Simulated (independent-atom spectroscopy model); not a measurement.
**GdSi₂Ni: calculated X-ray and electron spectroscopy data**

Density 6.895 g/cm³ (from a DFT-relaxed cell); formula mass 272 g/mol; mass fractions Gd 57.8 %, Si 20.6 %, Ni 21.6 %.

**Photon attenuation.** Computed as the mass-weighted sum of elemental attenuation coefficients from the Elam tables.

```tsv
hν (keV)	μ/ρ (cm²/g)	half-value layer (mm)	photo (%)	coherent (%)	incoherent (%)
15	71.35	0.0141	97.7	2.2	0.1
37.1	6.274	0.160	90.5	7.6	1.9
40	5.135	0.196	89.4	8.3	2.3
44	3.988	0.252	87.8	9.2	3.0
59.54	7.328	0.137	95.2	3.1	1.7
100	1.930	0.521	88.9	4.9	6.2
140.5	0.8319	1.21	80.2	6.2	13.5
356	0.1477	6.81	35.2	6.3	58.5
426	0.1201	8.37	27.2	5.5	67.3
661.7	0.08159	12.3	13.8	3.4	82.8
```

**Electron-excited X-ray lines.** Line intensities are computed for a thin foil, without absorption or detector efficiency. Only a fixed set of main lines is modelled (Kα, Kβ; from Sc Lℓ, Lη, Lα, Lβ1-4,6,15, Lγ1-3; from Gd Mα and Mβ, which are rough), and Siegbahn partners within 80 eV are merged at their weighted mean. Lines under 0.5 % are left out.

Conditions: 100 keV beam, spectrum up to 40 keV.

Peaks as energy (keV) (assignment, relative intensity): 0.743 (Ni Lℓ, 4.0), 0.760 (Ni Lη, 1.0), 0.851 (Ni Lα1,2, 54.2), 0.868 (Ni Lβ1, 14.9), 0.940 (Ni Lβ3,4, 2.9), 1.185 (Gd Mα1,2, 32.2), 1.217 (Gd Mβ, 12.9), 1.740 (Si Kα1,2, 100.0), 1.836 (Si Kβ1,3, 2.8), 5.362 (Gd Lℓ, 2.1), 6.050 (Gd Lη, 0.60), 6.054 (Gd Lα1,2, 49.8), 6.687 (Gd Lβ4, 4.2), 6.713 (Gd Lβ1, 22.1), 6.832 (Gd Lβ3, 6.1), 7.102 (Gd Lβ2,15, 8.4), 7.472 (Ni Kα1,2, 50.7), 7.790 (Gd Lγ1, 3.9), 8.098 (Gd Lγ2,3, 2.5), 8.265 (Ni Kβ1,3, 6.9).

**X-ray optical constants.** Computed refractive index n = 1 − δ + iβ (Henke tables, independent atoms, no near-edge structure). The attenuation length counts photoabsorption alone, and no critical angle is given where β exceeds 0.3 δ.

| hν (eV) | δ | β | attenuation length (μm) | critical angle (°) |
| --- | --- | --- | --- | --- |
| 91.84 | 2.266e-02 | 2.181e-02 | 0.0493 | – |
| 676.8 | 1.713e-03 | 4.260e-04 | 0.342 | 3.35 |
| 1740 | 3.373e-04 | 1.360e-04 | 0.417 | – |
| 2690 | 1.665e-04 | 3.793e-05 | 0.967 | 1.05 |
| 2984.3 | 1.364e-04 | 2.638e-05 | 1.25 | 0.946 |
| 8047.8 | 1.757e-05 | 2.342e-06 | 5.23 | 0.340 |
| 12398.4 | 8.215e-06 | 6.793e-07 | 11.7 | 0.232 |

The total electron density is 1.83 per Å³.
